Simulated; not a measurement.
**Ba (bcc, W type): scan of one atom of the cell**

Ba (bcc, W type)

```yaml
crystal:
  lattice:
    - [-5.02120, 5.02120, 5.02120]
    - [2.51060, -2.51060, 2.51060]
    - [2.51060, 2.51060, -2.51060]
  atoms:
    - { symbol: Ba, position: [0.00000, 0.00000, 0.00000] }
    - { symbol: Ba, position: [0.50000, 0.00000, 0.00000] }
```

In each cell atom 2 (Ba, nearest neighbour Ba at 4.348 Å; its periodic images, 4.3 Å or more away, move with it) moves by s·(0.000, 0.000, 1.000) (along Cartesian z), the rest being held.

All values below come from PBE (plane waves to 420 eV, PAW, scalar-relativistic). k mesh 11×11×11 (Γ-centred), Fermi-Dirac smearing 0.05 eV. E stands for the smeared free energy. Compression counts positive. With partly filled bands, energies and forces of such displacements shift with the k mesh and the smearing. F∥ is the force on the atom along that direction. F⊥ is the part of the force across the line. Ba was relaxed with its symmetry unable to fall. The relaxation of Ba began in Cmcm and ended in this group. The zero of ΔE is the undisplaced structure.

| s (Å) | ΔE (eV/cell) | P (GPa) | F∥ (eV/Å) | |F⊥| (eV/Å) |
|---|---|---|---|---|
| -0.870 | 0.292 | 0.6 | 0.659 | 0.539 |
| -0.696 | 0.188 | 0.4 | 0.537 | 0.438 |
| -0.522 | 0.106 | 0.2 | 0.406 | 0.330 |
| -0.348 | 0.047 | 0.1 | 0.270 | 0.220 |
| -0.174 | 0.012 | 0.0 | 0.135 | 0.110 |
| 0.000 | 0.000 | 0.0 | 0.000 | 0.000 |
| 0.174 | 0.012 | 0.0 | -0.135 | 0.110 |
| 0.348 | 0.047 | 0.1 | -0.270 | 0.220 |
| 0.522 | 0.106 | 0.2 | -0.406 | 0.330 |
| 0.696 | 0.188 | 0.4 | -0.537 | 0.438 |
| 0.870 | 0.292 | 0.6 | -0.659 | 0.539 |

Summary:

- Energy at s = 0.870 Å: 292 meV/cell
- Force along the line at s = -0.870 Å: 0.659 eV/Å
- Symmetry of the curve: even: the same for both signs
- Shape of the curve: a single well with its minimum at or next to zero displacement
- Force constant k = d²E/ds² at s = 0 (finite differences): 0.77 eV/Å²
- Harmonic estimate at the end of the scan: ½ks² = 293 meV/cell against the computed 292 meV/cell, so the well is close to harmonic there

The 11 points together took roughly 5 core-minutes.

(For displaced atoms, the force is minus the slope of the energy, and its curvature is a force constant, which sets phonon frequencies.)
